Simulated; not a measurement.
A starting guess for YSi:

```xyz
6
Lattice="6.7980 0.0000 0.0000 -3.3990 5.8872 0.0000 0.0000 0.0000 5.4854" Properties=species:S:1:pos:R:3 pbc="T T T"
Y      3.3990     0.0000     0.0000
Y      1.6995     2.9436     0.0000
Y     -1.6995     2.9436     0.0000
Si     0.0000     0.0000     0.0000
Si     0.0000     3.9248     2.7427
Si     3.3990     1.9624     2.7427
```

**Question.** What pressure does PBE in a plane-wave PAW code find here?

**Answer.** -8.7 GPa.

**Question.** Cell and atoms are relaxed under the start's symmetry. What changes?

**Answer.** The volume shrinks by 21.9 % and the energy changes by -519 meV/atom; space group P6/mmm. Structure at the end of this first relaxation, on a coarse k-mesh:
```xyz
6
Lattice="6.9557 0.0000 0.0000 -3.4778 6.0238 0.0000 0.0000 0.0000 4.0928" Properties=species:S:1:pos:R:3 pbc="T T T"
Y      3.4778     0.0000     0.0000
Y      1.7389     3.0119     0.0000
Y     -1.7389     3.0119     0.0000
Si     0.0000     0.0000     0.0000
Si     0.0000     4.0159     2.0464
Si     3.4778     2.0079     2.0464
```

The cell is a constructed one: a structure type filled with these elements; neither database checked (COD, Materials Project) lists it. Its standing as an ambient phase is unchecked. The cell was relaxed with PBE under the symmetry of its start; its stability against distortions is not shown here. No spin polarisation was allowed.

Potentials: the later of the program's two PAW sets.
